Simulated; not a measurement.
A starting guess for HfN:

```xyz
4
Lattice="-1.4869 1.4869 5.0339 1.4869 -1.4869 5.0339 1.4869 1.4869 -5.0339" Properties=species:S:1:pos:R:3 pbc="T T T"
Hf     0.0000     0.0000     5.0339
Hf     1.4869     0.0000     2.5169
N      0.0000     0.0000     9.2220
N      0.0000     1.4869     1.6712
```

**Question.** What pressure and largest force component does PBE (plane waves, PAW) find here?

**Answer.** 23.5 GPa and 0.70 eV/Å.

**Question.** Cell and atoms are relaxed under the start's symmetry. What changes?

**Answer.** The volume grows by 8.8 % and the energy changes by -133 meV/atom; space group I4_1md. Structure at the end of this first relaxation, on an 11×11×11 k-mesh:
```xyz
4
Lattice="-1.4948 1.4948 5.4204 1.4948 -1.4948 5.4204 1.4948 1.4948 -5.4204" Properties=species:S:1:pos:R:3 pbc="T T T"
Hf     0.0000     0.0000     5.4706
Hf     1.4948     0.0000     2.7604
N      0.0000     0.0000     9.8798
N      0.0000     1.4948     1.7493
```

A made-up cell: these elements were put on the sites of a structure type; neither database checked (COD, Materials Project) lists it. It is not the phase usual at ambient conditions (space group No. 225). The cell was relaxed with PBE under the symmetry of its start; whether a distortion lowers the energy is not shown. The run is not spin-polarised. Scalar-relativistic: spin–orbit coupling is off unless named, which matters more the heavier the elements.

Potentials: the earlier of the program's two PAW sets.
